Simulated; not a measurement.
ThI3 in the BiF3-type structure

Computed with an electronic-structure code (plane waves, PAW, 420 eV cutoff): PBEsol, scalar-relativistic, no spin polarisation, 8×8×8 k-mesh, Gaussian smearing of 0.05 eV. The datasets are the program's generated set soft_2.

```cif
data_structure
_symmetry_space_group_name_H-M 'Fm-3m'
_symmetry_Int_Tables_number 225
_cell_length_a 7.8236
_cell_length_b 7.8236
_cell_length_c 7.8236
_cell_angle_alpha 90.000
_cell_angle_beta 90.000
_cell_angle_gamma 90.000
_cell_volume 478.87
loop_
_atom_site_label
_atom_site_type_symbol
_atom_site_symmetry_multiplicity
_atom_site_Wyckoff_symbol
_atom_site_fract_x
_atom_site_fract_y
_atom_site_fract_z
_atom_site_occupancy
Th1 Th 4 a 0.00000 0.00000 0.00000 1
I1 I 4 b 0.50000 0.00000 0.00000 1
I2 I 8 c 0.25000 0.75000 0.75000 1
```

The start was a prototype's sites filled with these elements. The Crystallography Open Database lists the compound in space group Cccm, so this is a trial structure.

The cell above was scaled in volume, its shape and atoms being fixed by the lattice's symmetry. Energies are counted from the cell above.

Cell and atoms are those of this level's equilibrium.

```json
{"V (Å³/atom)": "28.73", "ΔE (meV/atom)": "8.9", "P (GPa)": "2.5"}
{"V (Å³/atom)": "29.33", "ΔE (meV/atom)": "2.2", "P (GPa)": "1.2"}
{"V (Å³/atom)": "29.93", "ΔE (meV/atom)": "0.0", "P (GPa)": "0.0"}
{"V (Å³/atom)": "30.53", "ΔE (meV/atom)": "?", "P (GPa)": "?"}
{"V (Å³/atom)": "31.13", "ΔE (meV/atom)": "7.6", "P (GPa)": "-2.0"}
```

(1) Fill in the withheld row.

(2) What do the points give for the equilibrium volume, the bulk modulus and its pressure derivative (third-order Birch–Murnaghan)?

Answers:

(1) ΔE (meV/atom): 1.9, P (GPa): -1.0.

(2) V0 = 29.93 Å³/atom, B0 = 55 GPa, B0′ = 4.5.

B0·V0 = 55.0 GPa × 29.93 Å³ = 10.28 eV/atom sets the scale: near the minimum ΔE ≈ ½ B0 V0 x², with x = V/V0 − 1, and a pressure of 0.6 GPa squeezes the volume by about 1 %. At the ends of the curve: x = −4.0 % predicts 8.3 meV/atom and the run gives 8.9; x = +4.0 % predicts 8.2 meV/atom and the run gives 7.6. The lopsidedness is anharmonic: atoms resist being pushed together more than being pulled apart.

No spin–orbit coupling, a notable omission for heavy elements. The cell is a metal with an odd number of electrons, and spin polarisation wasn't tried.

Run times: 5 of the runs behind this (PBEsol single point; inputs of 4 atoms) took 1.8 to 8.6 s of wall time each (median 1.9 s), on 4 threads (processor not recorded). The program was a development build.
